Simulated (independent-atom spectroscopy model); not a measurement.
Calculated: refractive index n = 1 − δ + i β from Henke atomic scattering factors, independent atoms; the tables cover 30 eV to 30 keV.

The intended calculation: CdPb₃, density 10.403 g/cm³, photon energy 9251.7 eV.

**Question.** This was typed. What does the program do?

```yaml
formula: Cd3Pb
density: 10.403   # g/cm3
photon_energy: 9251.7   # eV
```

**Answer.** It runs and returns δ = 2.058e-05, β = 1.702e-06. The atom counts were typed in reverse order, Cd₃Pb for CdPb₃. The sound input gives δ = 1.934e-05 and β = 1.740e-06.
